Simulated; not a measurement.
Computed properties of Mo2N

Mo2N:
```cif
data_Mo4N2
_chemical_formula_sum 'Mo4 N2'
_space_group_name_H-M_alt 'P 1'
_space_group_IT_number 1
_cell_length_a 4.94095
_cell_length_b 4.94095
_cell_length_c 4.94095
_cell_angle_alpha 129.812
_cell_angle_beta 129.812
_cell_angle_gamma 73.708
loop_
_space_group_symop_operation_xyz
  'x, y, z'
loop_
_atom_site_label
_atom_site_type_symbol
_atom_site_fract_x
_atom_site_fract_y
_atom_site_fract_z
_atom_site_occupancy
Mo1 Mo 0.98921 0.48921 0.50000 1
Mo2 Mo 0.23921 0.23921 0.00000 1
Mo3 Mo 0.76079 0.76079 0.00000 1
Mo4 Mo 0.51079 0.01079 0.50000 1
N1 N 0.25000 0.75000 0.50000 1
N2 N 0.50000 0.50000 0.00000 1
```

Space group I4_1/amd (No. 141), anti-anatase; conventional cell a = b = 4.1910 Å, c = 7.9072 Å, α = β = γ = 90.00°.

Method: LDA in a plane-wave PAW code. The cell and atoms are relaxed at this level. Other levels are named where they apply.

### Cell and energy

```json
{
 "volume_per_atom": "11.57 Å³",
 "density": "9.85 g/cm³",
 "Formation energy from the elements (no fitted shifts)": "-0.53 eV/atom"
}
```

### Electronic structure

```json
{
  "electronic_character": "metallic (no gap)",
  "Density of states at the Fermi level": "0.77 states/eV per atom (mean over ±0.08 eV)"
}
```

### Mechanics

```json
{
  "Bulk modulus (Birch–Murnaghan fit)": "327 GPa",
  "Pressure derivative B′": "4.8"
}
```

### Phonons

```json
{
 "highest_zone_centre_frequency": "654 cm⁻¹",
 "zone_centre_stability": "unstable, softest mode 24i cm⁻¹"
}
```

The workflow started from a Materials Project entry (that database holds measured and hypothetical structures alike); the Crystallography Open Database files this formula in space group No. 141, but the cells were not matched. Its standing as an ambient phase is unchecked. The cell was relaxed with LDA under the symmetry of its start; of distortions, only those at the zone centre were tested, and some modes there are weakly imaginary. The run is not spin-polarised. As this level gives no gap, phonon frequencies hold no LO–TO term and depend on the k-mesh and smearing (Fermi–Dirac, 0.1 eV here). The references are the lowest solids computed at this level, not always the standard phases (solids in place of the gases). Spin–orbit coupling is left out wherever it is not named.

Potentials: the earlier of the program's two PAW sets. The files were generated under PBE; for other functionals the program regenerates the frozen cores, and for LDA and PBEsol the local potential too.
